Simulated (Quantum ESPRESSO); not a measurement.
BaLiF$_{3}$: field gradients at the nuclei

```xyz
5
Lattice="3.9886 0.0000 0.0000 0.0000 3.9886 0.0000 0.0000 0.0000 3.9886" Properties=species:S:1:pos:R:3 pbc="T T T"
Ba     0.0000     0.0000     0.0000
Li     1.9943     1.9943     1.9943
F      0.0000     1.9943     1.9943
F      1.9943     0.0000     1.9943
F      1.9943     1.9943     0.0000
```
The cell comes from the Materials Project (a computed structure). It is BaLiF3 in Pm-3m; whether this form has been observed was not checked. Stability against distortions was not tested.

Computed: field gradients by the PAW reconstruction of the field gradient on a scalar-relativistic PBE ground state (a modified build of Quantum ESPRESSO, JTH datasets), 22.5 Ha, k-mesh 6×6×6 through Γ.

```csv
site,site symmetry,Vzz (10²¹ V/m²),η_Q,∣C_Q∣ (MHz)
Ba (atom 1),m-3m,0,–,0 (¹³⁷Ba)
Li (atom 2),m-3m,0,–,0 (⁷Li)
"F (atoms 3, 4, 5)",4/mmm,-0.79,0.00,–
```

Quadrupole moments taken as inputs (sizes, barn, from the tables of PySCF and pymatgen): ¹³⁷Ba 0.245, ⁷Li 0.0401.

Principal values are ordered |Vxx| ≤ |Vyy| ≤ |Vzz|, η = (Vxx − Vyy)/Vzz, and C_Q = eQVzz/h is given by its size. Cores are frozen. Against all-electron runs on small test molecules, this scheme's |Vzz| missed by −6 to +4 % (−29 % in KF) on F.
